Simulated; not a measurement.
### Question
Each is relaxed and computed with r²SCAN (plane waves, PAW). Which is the only one that comes out as a metal in these runs, whether or not the real material is one?
A. FeSb2, Pnnm (Fe on 2a, Sb on 4g)
B. GaSb, zinc blende
C. AlInSb2, P-4m2 (Al on 1a, In on 1c, Sb on 2g)
D. InHO2, Pnnm (In on 2a, H on 2c, O on 4g)

### Answer
A, FeSb2, Pnnm (Fe on 2a, Sb on 4g). FeSb2: metal; AlInSb2: gap 0.95 eV (direct); GaSb: gap 0.42 eV (direct); InHO2: gap 2.68 eV (direct). Spin orders computed, not proven ground states: FeSb2, Pnnm (Fe on 2a, Sb on 4g) ferromagnetic. Real FeSb2 is a narrow-gap semiconductor without magnetic order; the metal here is the computed ferromagnetic state, not the measured behaviour. Standing as an ambient phase not checked: FeSb2, Pnnm (Fe on 2a, Sb on 4g); AlInSb2, P-4m2 (Al on 1a, In on 1c, Sb on 2g); InHO2, Pnnm (In on 2a, H on 2c, O on 4g). Perhaps ordered models of mixed-site phases: AlInSb2, P-4m2 (Al on 1a, In on 1c, Sb on 2g). All cells were relaxed under the symmetry of their starts (and spin orders); stability against distortions was not tested throughout. Scalar-relativistic: spin–orbit coupling is off unless named, which matters more the heavier the elements.

Potentials: the later of the program's two PAW sets.
